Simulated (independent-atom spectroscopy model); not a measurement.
Microprobe k-ratios of Al₄C₃

Material: Al₄C₃, density 2.99 g/cm³ (from a cell in the Crystallography Open Database). k-ratios are calculated against notional pure-element standards by Monte Carlo with 8000 tracks; absorption is included, secondary fluorescence is not, and H to Be give no line. Absorption of lines under 1 keV comes from tables that are poor there, so their k-ratios are uncertain by tens of per cent; lines near an edge of the matrix are ill-defined too.

Beam 5 keV at normal incidence, take-off angle 40°.

```csv
line,mass share (%),k-ratio,k / mass fraction,escaping fraction,mean depth (nm)
Al Kα,75.0,0.705,0.94,0.98,81
C Kα,25.0,0.144,0.58,0.44,100
```

Run: 0.25 s of CPU time on 1 thread of Intel(R) Xeon(R) Processor @ 2.60GHz (shared host), peak memory 0.87 GiB. The time includes the standards where they had not yet been cached.
